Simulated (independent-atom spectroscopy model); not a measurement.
## Simulated characterisation of BaZn₂

Density 5.699 g/cm³ (from a DFT-relaxed cell); formula mass 268 g/mol; mass fractions Ba 51.2 %, Zn 48.8 %.

**Electron-excited X-ray lines.** Simulated for a thin foil from relativistic binary-encounter-Bethe cross sections with tabulated yields, Coster-Kronig feeding and branching; no absorption or detector response. Only a fixed set of main lines is modelled (Kα, Kβ; from Sc Lℓ, Lη, Lα, Lβ1-4,6,15, Lγ1-3; from Gd Mα and Mβ, which are rough), and Siegbahn partners within 80 eV are merged at their weighted mean. Lines under 0.5 % are left out.

Conditions: 120 keV beam, spectrum up to 10 keV.

```
energy (keV)  assignment  relative intensity
       0.884       Zn Lℓ                 5.6
       0.907       Zn Lη                 2.0
       1.012    Zn Lα1,2               100.0
       1.035      Zn Lβ1                38.9
       1.107    Zn Lβ3,4                 5.2
       3.954       Ba Lℓ                 1.7
       4.331       Ba Lη                0.55
       4.465    Ba Lα1,2                44.3
       4.827      Ba Lβ1                19.7
       4.897    Ba Lβ3,4                 7.7
       5.157   Ba Lβ2,15                 7.0
       5.531      Ba Lγ1                 3.2
       5.804    Ba Lγ2,3                 1.8
       8.631    Zn Kα1,2                84.5
       9.572    Zn Kβ1,3                11.6
```

**Photoelectron survey.** Simulated without chemical shifts from Dirac-Slater cross sections, dipole angular factors and TPP-2M paths; analyser transmission is flat. The TPP-2M gap parameter is set to 0, which shortens the paths if the solid is an insulator. At this photon energy non-dipole terms are ignored and TPP-2M is extrapolated. Listed are full shells bound by more than 14 eV, with kinetic energy above 150 eV and area above 1 % of the strongest (a doublet is listed only if both partners pass the cuts on binding and kinetic energy, and then whole if its stronger partner passes 1 %); Auger lines and the 2s levels of N, O and F are left out, and shallow levels are bands in real solids.

Conditions: photon energy 5414.7 eV, 45° between source and analyser.

Peaks as binding energy (eV) (assignment, relative intensity): 14.8 (Ba 5p3/2, 3.3), 17.0 (Ba 5p1/2, 1.9), 30.3 (Ba 5s, 2.3), 88.6 (Zn 3p3/2, 14.6), 89.9 (Ba 4d5/2, 11.1), 91.4 (Zn 3p1/2, 7.9), 92.6 (Ba 4d3/2, 7.9), 139.8 (Zn 3s, 17.2), 178.6 (Ba 4p3/2, 22.3), 192.0 (Ba 4p1/2, 12.6), 253.5 (Ba 4s, 12.3), 780.5 (Ba 3d5/2, 56.8), 795.7 (Ba 3d3/2, 40.5), 1021.8 (Zn 2p3/2, 100.0), 1044.9 (Zn 2p1/2, 53.7), 1063.0 (Ba 3p3/2, 94.3), 1137.0 (Ba 3p1/2, 52.0), 1196.2 (Zn 2s, 96.8), 1293.0 (Ba 3s, 43.7).

**X-ray optical constants.** With n = 1 − δ + iβ, δ and β are computed by summing Henke factors over the formula unit; they are rough near edges. The attenuation length counts photoabsorption alone, and no critical angle is given where β exceeds 0.3 δ.

| hν (eV) | δ | β | attenuation length (μm) | critical angle (°) |
| --- | --- | --- | --- | --- |
| 183.3 | 1.397e-02 | 7.563e-03 | 0.0712 | – |
| 277 | 6.578e-03 | 3.149e-03 | 0.113 | – |
| 392.4 | 3.658e-03 | 1.394e-03 | 0.180 | – |
| 1486.7 | 3.986e-04 | 1.824e-04 | 0.364 | – |
| 2790 | 1.262e-04 | 2.127e-05 | 1.66 | 0.910 |
| 2984.3 | 1.102e-04 | 1.677e-05 | 1.97 | 0.851 |
| 3480 | 8.064e-05 | 9.692e-06 | 2.93 | 0.728 |
| 6220 | 2.475e-05 | 3.552e-06 | 4.47 | 0.403 |
| 11200 | 8.047e-06 | 8.033e-07 | 11.0 | 0.230 |
| 22162.9 | 2.086e-06 | 6.240e-08 | 71.3 | 0.117 |

The total electron density is 1.48 per Å³.
